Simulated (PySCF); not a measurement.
# What different calculations give for HFSn (SMILES [F][SnH])

**Molecular properties.** Dipole moment: 2.95 D (HF/def2-TZVPD, PySCF) [1]. Dipole moment: 2.82 D (ωB97X/def2-TZVPD, PySCF) [1]. Highest occupied level: -9.42 eV (HF/def2-TZVPD, PySCF) [1]. Highest occupied level: -9.28 eV (ωB97X/def2-TZVPD, PySCF) [1]. Mean static polarisability: 42.5 bohr³ (HF/def2-TZVPD, PySCF) [1]. Mean static polarisability: 43.0 bohr³ (ωB97X/def2-TZVPD, PySCF) [1]. Orbital gap: 9.16 eV (HF/def2-TZVPD, PySCF) [1]. Orbital gap: 8.22 eV (ωB97X/def2-TZVPD, PySCF) [1].

[1] gas phase, geometry PBE0-D3(BJ)/def2-TZVP.

Each value carries the errors of the level beside it; levels differ from row to row.
